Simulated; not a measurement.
A starting guess for ZrW₂:

```xyz
6
Lattice="0.0000 3.8050 3.8050 3.8050 0.0000 3.8050 3.8050 3.8050 0.0000" Properties=species:S:1:pos:R:3 pbc="T T T"
Zr     3.8050     3.8050     3.8050
Zr     5.7075     5.7075     5.7075
W      0.9513     0.9513     0.9513
W      0.9513     2.8538     2.8538
W      2.8538     2.8538     0.9513
W      2.8538     0.9513     2.8538
```

Problem. What pressure does PBEsol (plane waves, PAW) find here?

Solution. -2.7 GPa.

Problem. Cell and atoms are relaxed under the start's symmetry. What changes?

Solution. The volume shrinks by 1.2 % and the energy changes by -2 meV/atom; space group Fd-3m. Structure at the end of this first relaxation, on a coarse k-mesh:
```xyz
6
Lattice="0.0000 3.7892 3.7892 3.7892 0.0000 3.7892 3.7892 3.7892 0.0000" Properties=species:S:1:pos:R:3 pbc="T T T"
Zr     3.7892     3.7892     3.7892
Zr     5.6839     5.6839     5.6839
W      0.9473     0.9473     0.9473
W      0.9473     2.8419     2.8419
W      2.8419     2.8419     0.9473
W      2.8419     0.9473     2.8419
```

The workflow started from an entry of the Crystallography Open Database (COD). Whether it is the stable phase at ambient conditions was not checked. The PBEsol relaxation kept the symmetry of its start; whether a distortion lowers the energy is not shown. No spin polarisation was allowed. Scalar-relativistic: spin–orbit coupling is off unless named, which matters more the heavier the elements.

Potentials: the later of the program's two PAW sets.
